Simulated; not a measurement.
TaC (rock salt, Fm-3m) under volume change, r²SCAN (plane waves, PAW), scaled uniformly.

| V (Å³/atom) | E − E(relaxed) (meV/atom) | P (GPa) |
|---|---|---|
| 10.104 | 111.9 | 38.90 |
| 10.437 | 47.1 | 23.87 |
| 10.770 | 11.1 | 11.01 |
| 11.103 | 0.0 | 0.00 |
| 11.437 | 10.1 | -9.43 |
| 11.770 | 38.3 | -17.51 |
| 12.103 | 82.1 | -24.42 |

Question: What does a third-order Birch–Murnaghan fit give for V₀, B₀ and B′?

Answer: V₀ = 11.10 Å³/atom, B₀ = 339 GPa, B′ = 4.2.

Symmetry was held in the r²SCAN relaxation; of distortions, only those at the zone centre were tested. No spin polarisation was allowed. Scalar-relativistic: spin–orbit coupling is off unless named, which matters more the heavier the elements.

Potentials: the later of the program's two PAW sets.
